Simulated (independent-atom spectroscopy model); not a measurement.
Neutron scattering length density of Ge₂Mo

Material: Ge₂Mo, density 8.526 g/cm³ (from a cell in the Crystallography Open Database). Computed from tabulated neutron scattering lengths and cross sections; absorption goes as the wavelength, and magnetic scattering is left out.

Wavelength 2.36 Å.

* Scattering length density: 4.92 × 10⁻⁶ Å⁻²
* Critical q: 0.0157 Å⁻¹
* Absorption coefficient: 0.192 cm⁻¹
* Incoherent coefficient: 0.00852 cm⁻¹
* N × coherent cross section (no crystal structure): 0.479 cm⁻¹
* 1/e length, absorption and incoherent: 49.8 mm
* X-ray scattering length density at Cu Kα (rₑNΣf₁, Henke): 62.3 × 10⁻⁶ Å⁻²
